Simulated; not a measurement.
Given:

γ-Si$_{3}$N$_{4}$ (spinel structure, high-pressure phase, space group Fd-3m)

```cif
data_N8Si6
_chemical_formula_sum 'Si6 N8'
_space_group_name_H-M_alt 'P 1'
_space_group_IT_number 1
_cell_length_a 5.47560
_cell_length_b 5.47560
_cell_length_c 5.47560
_cell_angle_alpha 60.000
_cell_angle_beta 60.000
_cell_angle_gamma 60.000
loop_
_space_group_symop_operation_xyz
  'x, y, z'
loop_
_atom_site_label
_atom_site_type_symbol
_atom_site_fract_x
_atom_site_fract_y
_atom_site_fract_z
_atom_site_occupancy
Si1 Si 0.62500 0.62500 0.62500 1
Si2 Si 0.12500 0.62500 0.62500 1
Si3 Si 0.62500 0.12500 0.62500 1
Si4 Si 0.62500 0.62500 0.12500 1
Si5 Si 0.25000 0.25000 0.25000 1
Si6 Si 0.00000 0.00000 0.00000 1
N1 N 0.86755 0.86755 0.86755 1
N2 N 0.39735 0.86755 0.86755 1
N3 N 0.86755 0.39735 0.86755 1
N4 N 0.86755 0.86755 0.39735 1
N5 N 0.38245 0.38245 0.38245 1
N6 N 0.85265 0.38245 0.38245 1
N7 N 0.38245 0.85265 0.38245 1
N8 N 0.38245 0.38245 0.85265 1
```

This relaxed cell (volume V₀) is scaled evenly in all directions, its shape held. The atoms relax within the cell's symmetry.

Calculation: PBEsol (plane waves to 420 eV, PAW, scalar-relativistic). k mesh 6×6×6 (Γ-centred), Fermi-Dirac smearing 0.05 eV. Energies are smeared free energies. Compression counts positive. Si3N4 was placed on the spinel prototype, the structure of its known high-pressure phase γ-Si3N4; the measured ambient cells at hand have space group No. 159 or 176. Si3N4 was relaxed with its symmetry unable to fall. ΔE is measured from the relaxed starting cell.

The scan covers V/V₀ from 0.900 to 1.100 in 11 points.

Problem. What pressure does the cell carry at V/V₀ = 0.900?

Solution. 40.2 GPa.

Problem. What is ΔE at V/V₀ = 0.900?

Solution. 95.3 meV/atom.

Problem. What is ΔE at V/V₀ = 1.100?

Solution. 67.6 meV/atom.

(A scan under strain: stresses follow from slopes of the energy per volume, elastic moduli from its curvatures.)
